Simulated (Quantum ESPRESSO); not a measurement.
CaTiF$_{6}$, space group R-3m (No. 166):

```xyz
8
Lattice="2.9414 1.6982 4.6856 -2.9414 1.6982 4.6856 0.0000 -3.3964 4.6856" Properties=species:S:1:pos:R:3 pbc="T T T"
Ca     0.0000     0.0000     7.0283
Ti     0.0000     0.0000     0.0000
F      0.0000     1.8578     8.2901
F      0.0000    -1.8578     5.7665
F     -1.6089    -0.9289     8.2901
F      1.6089     0.9289     5.7665
F      1.6089    -0.9289     8.2901
F     -1.6089     0.9289     5.7665
```
The cell was made here from a computed Materials Project entry: strained by -2 % along the unique axis and by +1 % across it, atoms relaxed (PBE without dispersion, pw.x of a modified build of Quantum ESPRESSO, symmetry kept). The parent is CaTiF6 in R-3m; whether this form has been observed was not checked. Stability against distortions was not tested. The run has no spin polarisation.

```csv
site,Wyckoff letter,site symmetry
Ca,b,-3m
Ti,a,-3m
F,h,m
```

Cores are frozen. Against all-electron runs on small test molecules, this scheme's |Vzz| missed by −6 to +4 % (−29 % in KF) on F. Ca, Ti had no test against all-electron runs.

Question: Where does symmetry force the field gradient to vanish or to be axial, and what does the PAW reconstruction of the field gradient on a scalar-relativistic PBE ground state (Quantum ESPRESSO, JTH datasets) give?

Answer: 
```
site                                by symmetry  Vzz (a.u.)   η_Q
----  -----------------------------------------  ----------  ----
Ca    axial, η = 0 (an axis of order 3 or more)       0.057  0.00
Ti    axial, η = 0 (an axis of order 3 or more)       0.022  0.00
F                                     η is free       0.652  0.01
```
